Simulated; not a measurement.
One crystal and one scan (energy against volume) at two levels, r2SCAN (plane waves to 500 eV, PAW, scalar-relativistic) and PBE (plane waves to 420 eV, PAW, scalar-relativistic), each from its own relaxed cell and on its own mesh. The cell shown is that of r2SCAN.

Cs2SnI6 (K2PtCl6 type, space group Fm-3m)

```xyz
9
Lattice="0.0000 5.9191 5.9191 5.9191 0.0000 5.9191 5.9191 5.9191 0.0000" Properties=species:S:1:pos:R:3 pbc="T T T"
Cs     2.9596     2.9596     2.9596
Cs     8.8787     8.8787     8.8787
Sn     0.0000     0.0000     0.0000
I      2.8849     5.9191     5.9191
I      8.9533     5.9191     5.9191
I      5.9191     2.8849     5.9191
I      5.9191     8.9533     5.9191
I      5.9191     5.9191     2.8849
I      5.9191     5.9191     8.9533
```

The volume is varied about the relaxed value V₀ at fixed cell shape. The atoms relax within the cell's symmetry.

Energies are smeared free energies. Cs2SnI6 was relaxed with its symmetry unable to fall. Spin-orbit coupling is left out, though I is heavy. Percentages come from the unrounded values.

Results of r2SCAN:

- Lattice constant a (Å): 11.84
- Band gap of the relaxed cell, no spin-orbit coupling (eV): 0.46
- Bulk modulus B₀ (third-order Birch-Murnaghan fit) (GPa): 10.1

**Question.** What does PBE give for the same quantities?

**Answer.** 
| quantity | PBE | r2SCAN − PBE |
|---|---|---|
| Lattice constant a (Å) | 12.03 | -0.19 (-1.6 %) |
| Band gap of the relaxed cell, no spin-orbit coupling (eV) | 0.25 | +0.21 (+84 %) |
| Bulk modulus B₀ (third-order Birch-Murnaghan fit) (GPa) | 7.0 | +3.1 (+44 %) |

r2SCAN gives the higher value for: band gap of the relaxed cell, no spin-orbit coupling; bulk modulus B₀. r2SCAN gives the lower value for: lattice constant a. Neither level is exact: the differences show how much the result hangs on the functional.

(Under strain, the slope of the energy per volume gives the stress and its curvature an elastic modulus.)
